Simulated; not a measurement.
Input and command of a calculation (plane waves; scalar-relativistic PAW potentials unless the input names others):

```yaml
crystal:
  lattice:
    - [5.0727586761, 0.0, 0.0]
    - [-2.536379338, 4.3931378807, 0.0]
    - [0.0, 0.0, 4.8198637802]
  atoms:
    - { symbol: Mg, position: [0.0, 0.0, 0.5] }
    - { symbol: Au, position: [0.3333333333, 0.6666666667, 0.5] }
    - { symbol: Au, position: [0.0, 0.6700759051, 0.0] }
    - { symbol: Au, position: [0.6700759051, 0.0, 0.0] }
    - { symbol: Au, position: [0.3299240949, 0.3299240949, 0.0] }
    - { symbol: Au, position: [0.6666666667, 0.3333333333, 0.5] }
basis:
  ecutwfc: "40 Ry/bohr"
kpoints:
  mp_grid: { grid: [12, 12, 8] }
hamiltonian:
  xc: pbe
scf:
  occupations: { method: gaussian, width: 0.1 }
  max_iter: 100
output:
  forces: true
  eigenvalues: true
  stress: true
```

```bash
dft run input.yaml --threads 1 --pin off --max-ram 2560MiB --backend cpu --events-out ev --progress --plain --runs-dir out
```

**Question.** What will the program do with this input?

**Answer.** The program refuses it, because of a cutoff in the wrong unit (basis.ecutwfc: 420 → "40 Ry/bohr"). With the sound run's settings it is accepted.

Abridged log:
```
Error: YAML parse error: error: line 14 column 12: unknown unit factor `Ry/bohr`
  --> <input>:14:12
   |
12 |     - { symbol: Au, position: [0.6666666667, 0.3333333333, 0.5] }
13 | basis:
14 |   ecutwfc: "40 Ry/bohr"
   |            ^ unknown unit factor `Ry/bohr`
15 | kpoints:
16 |   mp_grid: { grid: [12, 12, 8] }
   |
```